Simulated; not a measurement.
AlP (zinc blende, F-43m) at seven volumes, plane-wave PAW LDA, scaled uniformly. One row is withheld.

| V (Å³/atom) | P (GPa) |
|---|---|
| 18.250 | 10.29 |
| 18.852 | 6.33 |
| 19.453 | ? |
| 20.055 | 0.00 |
| 20.657 | -2.50 |
| 21.258 | -4.65 |
| 21.860 | -6.48 |

**Question.** Fit the shown pressures and predict the withheld one.

**Answer.** Third-order Birch–Murnaghan: P = (3/2)B₀(x^(7/2) − x^(5/2))[1 + (3/4)(B′ − 4)(x − 1)] with x = (V₀/V)^(2/3). Least squares on the six rows gives V₀ = 20.056 Å³/atom, B₀ = 89.87 GPa, B′ = 4.11. At V = 19.453, x = 1.0206 and P = 2.92 GPa. The run itself gave 2.92 GPa.

Symmetry was held in the LDA relaxation.

Potentials: the earlier of the program's two PAW sets. The files were generated under PBE; for other functionals the program regenerates the frozen cores, and for LDA and PBEsol the local potential too.
